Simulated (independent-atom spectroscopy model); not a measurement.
Simulated ion backscattering from a thin film (Rutherford cross sections with L'Ecuyer screening, mean atomic weights, no energy loss or resonances); ideal resolution, and atoms about as light as the ion give no peak. Conditions: 1.5 MeV ⁴He ions, scattering angle 170°.

Task: Which composition gives this spectrum?

| energy (keV) | relative intensity |
| --- | --- |
| 1145 | 15.8 |
| 1312 | 54.3 |
| 1364 | 100.0 |

In this model the signal per atom, relative to the largest, is 0.158 for the peak at 1145, 0.543 for the peak at 1312, 1.00 for the peak at 1364.

A. Er₃Co₆Sn₅
B. Er₃Co₈Sn₄
C. ErCoSn
D. Er₄CoSn₈

Result: C. Assignments: 1145 Co, 1312 Sn, 1364 Er. Intensity over signal per atom gives Co 15.8/0.158 ≈ 100, Sn 54.3/0.543 ≈ 100, Er 100.0/1.00 ≈ 100, in the ratio 1 : 1 : 1.
